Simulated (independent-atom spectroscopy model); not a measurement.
X-ray reflectivity of VO₂ / GaAs

Model calculation of the specular X-ray reflectivity by Parratt recursion with Névot-Croce roughness and Henke factors; no beam divergence or background; θ is the grazing angle of incidence, not 2θ. Photon energy 17479.3 eV; layers from the top.

```tsv
layer	density (g/cm³)	thickness (nm)	roughness of its top (nm)
VO₂	3.99	8.61	0.94
GaAs	5.32	substrate	0.28
```

| θ (°) | log₁₀ R |
| --- | --- |
| 0.1 | -0.02 |
| 0.15 | -0.70 |
| 0.2 | -2.13 |
| 0.25 | -2.18 |
| 0.3 | -2.62 |
| 0.35 | -3.43 |
| 0.4 | -4.12 |
| 0.45 | -3.83 |
| 0.5 | -3.95 |
| 0.55 | -4.49 |
| 0.6 | -6.08 |
| 0.65 | -5.37 |
| 0.7 | -5.09 |
| 0.75 | -5.29 |
| 0.8 | -5.78 |
| 0.85 | -6.10 |
| 0.9 | -5.98 |
| 0.95 | -6.02 |
| 1 | -6.20 |
| 1.05 | -6.39 |
| 1.1 | -6.50 |
| 1.15 | -6.58 |
| 1.2 | -6.69 |
| 1.25 | -6.81 |
| 1.3 | -6.93 |
| 1.35 | -7.03 |
| 1.4 | -7.14 |
| 1.45 | -7.25 |
| 1.5 | -7.35 |
| 1.55 | -7.46 |
| 1.6 | -7.57 |
| 1.65 | -7.67 |
| 1.7 | -7.78 |
| 1.75 | -7.89 |
| 1.8 | -7.99 |
| 1.85 | -8.10 |
| 1.9 | -8.21 |
| 1.95 | -8.32 |
| 2 | -8.43 |
| 2.05 | -8.53 |
| 2.1 | -8.64 |
| 2.15 | -8.75 |
| 2.2 | -8.87 |
| 2.25 | -8.98 |

The reflectivity stays below one half from 0.15° on. Away from its ends the grid shows 3 minima deeper than 0.02 in log₁₀ R, and log₁₀ R is -9.0 at 2.25°.
